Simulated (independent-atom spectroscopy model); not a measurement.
# B₆As: microprobe k-ratios

Material: B₆As, density 3.59 g/cm³ (from a DFT-relaxed cell). k-ratios are calculated against notional pure-element standards by Monte Carlo with 8000 tracks; absorption is included, secondary fluorescence is not, and H to Be give no line. Absorption of lines under 1 keV comes from tables that are poor there, so their k-ratios are uncertain by tens of per cent; lines near an edge of the matrix are ill-defined too.

Beam 10 keV at normal incidence, take-off angle 40°.

```
 line  mass share (%)  k-ratio  k / mass fraction  escaping fraction  mean depth (nm)
 B Kα            46.4    0.126               0.27               0.12              290
As Lα            53.6    0.469               0.88               0.88              260
```

Run: 0.43 s of CPU time on 1 thread of Intel(R) Xeon(R) Processor @ 2.60GHz (shared host), peak memory 0.87 GiB. The time includes the standards where they had not yet been cached.
